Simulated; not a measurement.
## Convex hull of Ca–Sb

Level of theory: DFT PBE+D3(BJ), scalar-relativistic, plane waves, PAW. All cells share a 420 eV cutoff and Γ-centred k meshes spaced at most about 0.3 Å⁻¹ (about 0.25 or finer for metals, 2π included). No spin polarisation.

Formation energies are uncorrected and refer to the elements' standard structures at the same level.

Temperature and zero-point effects are left out. The k mesh leaves some 4 meV/atom of noise in the energy of each metallic cell. Spin–orbit coupling, which can matter for Sb, is left out.

Database cells and invented structures were relaxed alike (other known phases may be missing); the table has the lowest at each composition. Materials Project cells can be hypothetical.

```
   phase    lowest structure                               reached from  V (Å³/atom)  ΔE_f (eV/atom)  above hull (eV/atom)  gap on mesh (eV)
   Ca2Sb    I4/mmm (No. 139)                   a Materials Project cell         30.2          -0.934                 0.000              0.00
  Ca5Sb3  P6_3/mcm (No. 193)                 a cell as deposited in COD         29.6          -1.040                 0.000              0.00
Ca11Sb10    I4/mmm (No. 139)                   a Materials Project cell         28.5          -1.007                 0.000              0.00
   CaSb4    P4/mmm (No. 123)  Ca between sheets of the Te type, stage 1         29.7          -0.244                 0.141              0.00
```

On the hull of the phases computed: Ca2Sb, Ca5Sb3, Ca11Sb10. The deepest is Ca5Sb3 at -1.040 eV/atom. Within 10 meV/atom of the hull, too near to call: Ca2Sb.

CaSb4 in this cell would release 141 meV/atom by parting into 61.8 % Sb + 38.2 % Ca11Sb10 (shares of atoms). Some structure types and database cells were kept out of the candidates from the start, so a known form may be missing.
